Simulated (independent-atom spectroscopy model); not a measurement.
Simulated ion backscattering from a thin film (Rutherford cross sections with L'Ecuyer screening, mean atomic weights, no energy loss or resonances); ideal resolution, and atoms about as light as the ion give no peak. Conditions: 3 MeV ⁷Li ions, scattering angle 160°.

Q: Every element of the compound shows at least one peak. Which elements are present, and in what ratio?

```tsv
energy (keV)	relative intensity
222	0.49
2028	28.4
2237	100.0
```

In this model the signal per atom, relative to the largest, is 0.00986 for the peak at 222, 0.568 for the peak at 2028, 1.00 for the peak at 2237.

A: Nb₂GaC. Assignments: 222 C, 2028 Ga, 2237 Nb. Intensity over signal per atom gives C 0.49/0.00986 ≈ 50, Ga 28.4/0.568 ≈ 50, Nb 100.0/1.00 ≈ 100, in the ratio 1 : 1 : 2.
